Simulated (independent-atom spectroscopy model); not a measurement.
X-ray reflectivity of B₄C / SrTiO₃ / Al₂O₃ / MoS₂ / Si

Calculated: specular X-ray reflectivity by Parratt recursion with Névot-Croce roughness and Henke factors; no beam divergence or background; θ is the grazing angle of incidence, not 2θ. Photon energy 17479.3 eV; layers from the top.

```
 layer  density (g/cm³)  thickness (nm)  roughness of its top (nm)
   B₄C             2.32            45.2                       0.63
SrTiO₃             4.86            3.21                       0.33
 Al₂O₃             3.87            45.2                       0.27
  MoS₂             4.47            3.46                       0.99
    Si             2.33       substrate                       0.73
```

| θ (°) | log₁₀ R |
| --- | --- |
| 0.06 | 0.00 |
| 0.07 | 0.00 |
| 0.08 | 0.00 |
| 0.09 | 0.00 |
| 0.1 | 0.00 |
| 0.11 | -0.02 |
| 0.12 | -0.05 |
| 0.13 | -0.10 |
| 0.14 | -0.43 |
| 0.15 | -2.09 |
| 0.16 | -1.07 |
| 0.17 | -1.45 |
| 0.18 | -1.40 |
| 0.19 | -1.87 |
| 0.2 | -2.01 |
| 0.21 | -1.58 |
| 0.22 | -1.99 |
| 0.23 | -2.65 |
| 0.24 | -2.41 |
| 0.25 | -1.78 |
| 0.26 | -2.95 |
| 0.27 | -3.86 |
| 0.28 | -2.33 |
| 0.29 | -2.15 |
| 0.3 | -3.33 |
| 0.31 | -3.35 |
| 0.32 | -2.54 |
| 0.33 | -2.53 |
| 0.34 | -3.15 |
| 0.35 | -3.20 |
| 0.36 | -2.86 |
| 0.37 | -2.89 |
| 0.38 | -3.12 |
| 0.39 | -3.22 |
| 0.4 | -3.27 |
| 0.41 | -3.27 |
| 0.42 | -3.20 |
| 0.43 | -3.30 |
| 0.44 | -3.78 |
| 0.45 | -3.69 |
| 0.46 | -3.35 |
| 0.47 | -3.41 |
| 0.48 | -4.44 |
| 0.49 | -4.25 |
| 0.5 | -3.57 |
| 0.51 | -3.55 |
| 0.52 | -4.93 |
| 0.53 | -5.25 |
| 0.54 | -3.86 |
| 0.55 | -3.73 |
| 0.56 | -4.76 |
| 0.57 | -5.77 |
| 0.58 | -4.25 |
| 0.59 | -3.97 |
| 0.6 | -4.63 |
| 0.61 | -4.87 |
| 0.62 | -4.76 |
| 0.63 | -4.28 |
| 0.64 | -4.66 |
| 0.65 | -4.60 |

The reflectivity stays below one half from 0.14° on. Away from its ends the grid shows 14 minima deeper than 0.02 in log₁₀ R, and log₁₀ R is -4.6 at 0.65°. Above the critical angle this step would barely resolve the fastest fringes.
